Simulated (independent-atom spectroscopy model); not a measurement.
**X-ray fluorescence of IrO₂**

Material: IrO₂, density 11.66 g/cm³ (nominal value). Simulated primary fluorescence of a thick homogeneous sample (Sherman equation, xraylib cascade cross sections); no secondary enhancement or detector response. Only a fixed set of main lines is modelled (Kα, Kβ; from Sc Lℓ, Lη, Lα, Lβ1-4,6,15, Lγ1-3; from Gd Mα and Mβ, which are rough), and Siegbahn partners within 80 eV are merged at their weighted mean. Lines under 1 keV or 0.3 % are left out.

Conditions: 12 keV photons, incidence 60°, take-off 40° from the surface.

| energy (keV) | assignment | relative intensity | depth (μm) |
| --- | --- | --- | --- |
| 1.979 | Ir Mα1,2 | 2.5 | 0.49 |
| 2.052 | Ir Mβ | 0.63 | 0.44 |
| 8.041 | Ir Lℓ | 4.0 | 2.0 |
| 9.167 | Ir Lα1,2 | 100.0 | 2.4 |
| 10.525 | Ir Lβ6 | 1.4 | 2.9 |
| 10.919 | Ir Lβ2,15 | 22.4 | 3.0 |

The depth is the 1/e sampling depth of each line in this geometry.

No peak is listed for O: its lines are not excited, lie outside the range or fall under the cut.
